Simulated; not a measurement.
An unnamed-code run. Input:

Unnamed-code input:
```yaml
crystal:
  lattice:
    - [3.5062066146, 0.0, 0.0]
    - [-1.7531033073, 3.0364639992, 0.0]
    - [0.0, 0.0, 4.5985722087]
  atoms:
    - { symbol: Cd, position: [0.0, 0.0, 0.0] }
    - { symbol: H, position: [0.6666666667, 0.3333333333, 0.5501393325] }
    - { symbol: H, position: [0.3333333333, 0.6666666667, 0.4498606675] }
    - { symbol: O, position: [0.6666666667, 0.3333333333, 0.7598135369] }
    - { symbol: O, position: [0.3333333333, 0.6666666667, 0.2401864631] }
kpoints:
  mp_grid: { grid: [9, 9, 6] }
hamiltonian:
  xc: r2scan
  dispersion: d4
  pseudopotentials: { kind: paw }
scf:
  occupations: { method: gaussian, width: 0.01 }
relax:
  f_tol: 0.01
  max_steps: 60
  cell: { stress_tol: 0.03 }
output: { eigenvalues: true }
```

Output (shortened):

```
Relaxation: its limit of steps is 60 (relax.max_steps)
Pseudopotentials: kind: paw
Pseudopotential: Cd, paw, valence charge 20
Pseudopotential: H, paw, valence charge 1
Pseudopotential: O, paw, valence charge 6
Functional definition: r2SCAN
Crystal: 5 atoms, lattice volume = 48.959 Å³
Basis set: ecut = 500 eV, 1241 PW (Γ), exchange–correlation on 108×108×144 points (64 copies of the dense FFT grid, shifted against one another)
Bands: 22, of which v1, the nominal top of the filled ones, is band 17 counted from 1 (16 counted from 0)
Symmetry: 12 space group operations
Space group: P-3m1 (ITA 164), of the structure as read, at distance tolerance 3.7e-5 Å
k-points: 62 of 486
PAW frozen core: Cd, regenerated for the run's functional
PAW frozen core: O, regenerated for the run's functional
Initial wavefunctions: pseudopotential atomic-orbital guess
Eigensolver: davidson
Functional: x = r2scan, c = r2scan; τ floored in thin density (d = 2e-4 eV/Å³)
SCF iter   1: F=—  HF=-9438.120304 eV  |F-HF|=—  |Δ(HF+E_count)|=         —  Δρ=8.83e-3  dr2=2.94e-2  dr2_τ=2.12e-1  ethr=1.77e-3  ⟨swp⟩=5.1  Hψ=5933  notcnv=0
all-band conjugate gradients solve this SCF's bands
preconditioner: auto → Resta (q_TF=auto, 2.567 Å⁻¹)
SCF iter   2: F=—  HF=-9438.085298 eV  |F-HF|=—  |Δ(HF+E_count)|=   3.50e-2  Δρ=5.12e-3  dr2=5.81e-3  dr2_τ=1.34e-3  ethr=8.66e-5  ⟨swp⟩=2.5  Hψ=2986  notcnv=0  defer=62
SCF iter   3: F=—  HF=-9438.084355 eV  |F-HF|=—  |Δ(HF+E_count)|=   9.43e-4  Δρ=1.43e-3  dr2=8.31e-4  dr2_τ=1.39e-4  ethr=1.71e-5  ⟨swp⟩=2.0  Hψ=1551  notcnv=0  defer=62
SCF iter   4: F=—  HF=-9438.084412 eV  |F-HF|=—  |Δ(HF+E_count)|=   5.66e-5  Δρ=2.93e-4  dr2=1.97e-5  dr2_τ=4.42e-6  ethr=2.44e-6  ⟨swp⟩=2.2  Hψ=1928  notcnv=0  defer=62
SCF iter   5: F=—  HF=-9438.084432 eV  |F-HF|=—  |Δ(HF+E_count)|=   2.05e-5  Δρ=8.76e-5  dr2=2.77e-6  dr2_τ=2.89e-7  ethr=5.80e-8  ⟨swp⟩=2.1  Hψ=2087  notcnv=0  defer=62
SCF iter   6: F=-9438.084435 eV  HF=-9438.084435 eV  |F-HF|=3.28e-8  |Δ(HF+E_count)|=   2.26e-6  Δρ=1.42e-5  dr2=9.60e-8  dr2_τ=9.18e-9  ethr=2.94e-10  ⟨swp⟩=7.8  Hψ=6458  notcnv=0
SCF 1 converged in 6 iterations: F = -9438.084435 eV  dr2 = 9.60e-8
relax step   1: F+E_penalty+E_count = -9438.08443462 eV  Δ(F+E_penalty+E_count) = +0.000e0 eV  max|allowed force component| = 7.669e-4 eV/Å  Δτ_max = 0.0000 Å  P = +0.006 GPa  Ω = 48.959 Å³  (6 SCF iters, dr2 threshold 1.00e-7 eV, accepted)
Crystal: 5 atoms, lattice volume = 48.959 Å³
Initial density: handed on by an earlier stage of this run
Initial wavefunctions: pseudopotential atomic-orbital guess (no wavefunctions were taken with the density)
iter 1 solved again at ethr=4.83e-8 eV; its pass at ethr=3.10e-3 eV (dr2=1.64e-5 eV) is discarded
SCF iter   1: F=—  HF=-9438.084442 eV  |F-HF|=—  |Δ(HF+E_count)|=         —  Δρ=1.42e-5  dr2=9.66e-8  dr2_τ=9.22e-9  ethr=4.83e-8  ⟨swp⟩=3.4  Hψ=9862  notcnv=0
preconditioner: auto → Resta (q_TF=auto, 2.567 Å⁻¹)
SCF iter   2: F=—  HF=-9438.084435 eV  |F-HF|=—  |Δ(HF+E_count)|=   6.99e-6  Δρ=8.01e-6  dr2=3.76e-8  dr2_τ=1.89e-9  ethr=2.84e-10  ⟨swp⟩=2.1  Hψ=1783  notcnv=0
SCF iter   3: F=—  HF=-9438.084435 eV  |F-HF|=—  |Δ(HF+E_count)|=   2.25e-8  Δρ=4.22e-6  dr2=8.58e-9  dr2_τ=1.03e-9  ethr=1.11e-10  ⟨swp⟩=2.6  Hψ=1967  notcnv=0
SCF iter   4: F=—  HF=-9438.084435 eV  |F-HF|=—  |Δ(HF+E_count)|=   1.17e-9  Δρ=6.13e-7  dr2=1.68e-10  dr2_τ=3.28e-11  ethr=2.52e-11  ⟨swp⟩=2.0  Hψ=2170  notcnv=0
SCF iter   5: F=-9438.084435 eV  HF=-9438.084435 eV  |F-HF|=2.18e-11  |Δ(HF+E_count)|=  2.18e-11  Δρ=2.68e-7  dr2=1.74e-11  dr2_τ=2.61e-12  ethr=1.00e-12  ⟨swp⟩=4.6  Hψ=6141  notcnv=0
SCF 2 converged in 5 iterations: F = -9438.084435 eV  dr2 = 1.74e-11
relax step   2: F+E_penalty+E_count = -9438.08443463 eV  Δ(F+E_penalty+E_count) = -1.485e-8 eV  max|allowed force component| = 8.766e-4 eV/Å  Δτ_max = 0.0000 Å  P = +0.006 GPa  Ω = 48.959 Å³  stress off target by 1.45e-2 GPa  SCF on the basis re-selected at this cell (its energy is not comparable with the rows above)  (5 SCF iters)
basis re-selected at this cell: Δ(F+E_penalty+E_count) = -1.485e-8 eV, ΔP =  0.000 GPa vs the last step
the relaxation is at rest under the 12 symmetry operations that the run kept from its start: a minimum is not shown …
SCF converged after 5 iterations
Stability not checked (too_few_readings)
Free energy (F): -9438.084435 eV
Harris-Foulkes:  -9438.084435 eV  (|F-HF|=2.18e-11)
Internal energy: -9438.084435 eV  (E = F + TS)
E sigma→0 (E₀):  -9438.084435 eV
Fermi energy:    7.052676 eV
--- Per-component energies (eV) ---
  E_band       = -550.293396
  E_kinetic    = 886.905466
  E_local      = -4513.357031  (includes V_loc(G=0)·N_el)
  E_nonlocal   = 136.461941
  E_hartree    = 2015.343492
  E_xc         = -332.098660
  E_vxc        = -481.635486  (∫ρ·V_xc dr)
  E_paw        = -4430.698846  (= ΣΔE_a)
  E_vpaw       = -641.910302  (= ΣTr[D̂ρ^β])
  E_aug_tail   = 0.001256  (compensation charges beyond the density's cutoff)
  E_vtau       = 32.553700  (kinetic-family band-sum trace: ∫τ·v_τ [+ j·A + Jᵃ·Aᵃ] dr)
  E_ewald      = -3199.742327
  E_disp       = -0.271073  (pairwise vdW)
  E_core_change = -0.628653  (= ΣΔE_core)
  E_smearing   =  0.000000  (= −TS)
  E_closure    = 0.000000  (closes the sum)
  Σ components = -9438.084435   (vs F -9438.084435, Δ=0.00e0)
  [band-id]    e_kinetic+e_local+e_nonlocal+2·e_hartree+e_vxc+e_vpaw+e_augmentation_tail+e_vtau = -550.293471   (vs E_band -550.293396, Δ=-7.52e-5)
--- Forces (eV/Å), atoms counted from 1 ---
  atom   1  Cd     0.00000000     0.00000000     0.00000000
  atom   2  H      0.00000000     0.00000000     0.00059877
  atom   3  H      0.00000000     0.00000000    -0.00059877
  atom   4  O      0.00000000     0.00000000    -0.00087663
  atom   5  O      0.00000000     0.00000000     0.00087663
  max |Σ_I F_I| component: 2.31e-18 eV/Å
--- Stress (GPa, compression-positive) ---
        0.014474       0.000000       0.000000
        0.000000       0.014474       0.000000
        0.000000       0.000000      -0.012102
  P = ⅓ Tr σ = 0.0056 GPa (0.056 kbar)
  The stress holds the Pulay correction. Without it, at fixed plane waves, as pw.x and ABINIT print it: P = -0.1270 GPa
  The stress includes an estimate of the error left by incomplete SCF convergence (largest component 0.0001 GPa).
--- Band table (eV; the first three rows and the last of 62) ---
  k-point 0: bands = ["-96.4165", "-56.6514", "-56.5951", "-56.5951", "-13.6912", "-12.6754", "-1.8926", "-0.6703", "-0.6703", "0.0962", "0.0962", "0.8428", "1.5450", "4.7939", "4.7939", "5.5420", "5.5420", "8.2115", "12.7687", "17.0774", "19.7864", "19.7864"]…
  k-point 1: bands = ["-96.4165", "-56.6514", "-56.5951", "-56.5951", "-13.6338", "-12.7451", "-1.7760", "-0.6661", "-0.6661", "0.0936", "0.0936", "0.8134", "1.3284", "4.7162", "4.7162", "5.6279", "5.6279", "8.6207", "12.7166", "16.8163", "19.7828", "19.7828"]…
  k-point 2: bands = ["-96.4165", "-56.6514", "-56.5951", "-56.5951", "-13.4796", "-12.9236", "-1.4915", "-0.6576", "-0.6576", "0.0887", "0.0887", "0.6333", "0.9923", "4.5929", "4.5929", "5.7677", "5.7677", "9.6626", "12.1740", "16.8993", "19.4016", "19.8017"]…
  k-point 61: bands = ["-96.4162", "-56.6506", "-56.5995", "-56.5995", "-13.0357", "-13.0357", "-0.9065", "-0.9065", "-0.2767", "-0.2767", "0.1159", "1.2235", "1.2235", "2.7478", "3.4270", "4.9704", "4.9704", "13.9504", "14.7046", "15.5836", "15.5836", "17.0940"]
  band table: 22 of 22 bands, residual norms ≤ 1.0e-3 eV
--- Relaxed structure (1 steps of the walk, 1 accepted, 1 SCFs on fresh bases) ---
  F+E_penalty+E_count = -9438.08443463 eV   max|allowed force component| = 8.766e-4 eV/Å   (the final SCF, on the basis selected at the relaxed cell)
to start a new deck from the relaxed geometry:
  cell:  # Å, volume = 48.9586 Å³
    - [3.5062066146227275, 0.0, 0.0]
    - [-1.7531033073113638, 3.036463999180317, 0.0]
    - [0.0, 0.0, 4.5985722087]
  atoms:
    - { symbol: Cd, position: [0.0, 0.0, 0.0] }
    - { symbol: H, position: [0.6666666666666666, 0.3333333333333333, 0.5501393325000001] }
    - { symbol: H, position: [0.3333333333333333, 0.6666666666666666, 0.4498606675000001] }
    - { symbol: O, position: [0.6666666666666666, 0.3333333333333333, 0.7598135369000002] }
    - { symbol: O, position: [0.3333333333333333, 0.6666666666666666, 0.24018646310000005] }
```

Cost: very roughly 11 core-seconds on shared cores.

The first step of the workflow began from a Materials Project structure, measured or hypothetical; the Crystallography Open Database copy checked does not list it. Its standing as an ambient phase is unchecked. Symmetry was held in the r²SCAN+D4 relaxation; its stability against distortions is not shown here. Spin–orbit coupling is left out wherever it is not named.

Potentials: the later of the program's two PAW sets.

The unnamed code is a plane-wave DFT program.
